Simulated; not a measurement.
CsCl-type CmMg

Level of theory: DFT, PBE+U (U_eff = 4 eV on Cm 5f), scalar-relativistic, collinear spin; plane waves to 420 eV with PAW datasets, 8×8×8 k-mesh, Gaussian smearing of 0.05 eV; PAW files: the program's generated set soft_2.

```
Cm Mg
1.0
     3.84330    0.00000    0.00000
     0.00000    3.84330    0.00000
     0.00000    0.00000    3.84330
Cm Mg
1 1
Cartesian
  0.0000 0.0000 0.0000
  1.9217 1.9217 1.9217
```

The start was a prototype's sites filled with these elements, not a measured cell.

The geometry is fixed. Moments are started on Cm in several ways. q is the propagation vector of an order in a doubled cell, in units of this cell's reciprocal vectors; doubled cells take an equivalent mesh or are counted from a ferromagnetic run in the same cell, unless said otherwise. Energies count from the first row, the state in which the cell was relaxed.

The starts:
- ferromagnetic
- no spin polarisation
- antiparallel, q = (0, 0, 1/2)
- antiparallel, q = (0, 1/2, 1/2)
- antiparallel, q = (1/2, 1/2, 1/2)

Problem. Which start ends lowest?

Solution. Lowest: antiparallel, q = (0, 0, 1/2), though «ferromagnetic» lies within 1.2 meV/atom, too near to part.

```json
{"start": "ferromagnetic", "largest typed moment (μB)": "7.95*", "ΔE (meV/atom)": "0.0", "gap on the mesh (eV)": "metal", "P (GPa)": "0.0", "final spin moments (μB)": "Cm 7.22"}
{"start": "no spin polarisation", "largest typed moment (μB)": "0.00", "ΔE (meV/atom)": "3562.6", "gap on the mesh (eV)": "metal", "P (GPa)": "1.9", "final spin moments (μB)": "none"}
{"start": "antiparallel, q = (0, 0, 1/2)", "largest typed moment (μB)": "7.00*", "ΔE (meV/atom)": "-1.2", "gap on the mesh (eV)": "metal", "P (GPa)": "-0.2", "final spin moments (μB)": "Cm 7.22, -7.22"}
{"start": "antiparallel, q = (0, 1/2, 1/2)", "largest typed moment (μB)": "7.00*", "ΔE (meV/atom)": "6.4", "gap on the mesh (eV)": "metal", "P (GPa)": "-0.1", "final spin moments (μB)": "Cm 7.23, -7.23"}
{"start": "antiparallel, q = (1/2, 1/2, 1/2)", "largest typed moment (μB)": "7.00*", "ΔE (meV/atom)": "17.6", "gap on the mesh (eV)": "metal", "P (GPa)": "-0.1", "final spin moments (μB)": "Cm 7.16, -7.16"}
```

A star marks runs that didn't start from the typed moments alone: they went on from the state of an earlier run.

The program warned that a state may lie lower still than the lowest row, perhaps of another order.

The program noted a lower state or an instability beside: antiparallel, q = (0, 1/2, 1/2); antiparallel, q = (1/2, 1/2, 1/2). The lower rows of the table may be what it saw.

The program marks the state without spin polarisation as possibly unstable.

The row without spin polarisation prices the pairing of the open shell's electrons, in one of several fillings that the shell can take under U, not a magnetic ordering energy.

Only orders that fit these small cells were tried, so the real crystal's order may be another.

These numbers lack spin–orbit coupling. Site moments are of spin, integrated over atomic spheres.

A lower state of the open shells can't be excluded.

Timing: 7 of the runs behind this (inputs of 2 to 4 atoms) took 13 to 42 s of wall time each (median 34 s), on 2 threads (processor not recorded). The program was a development build.
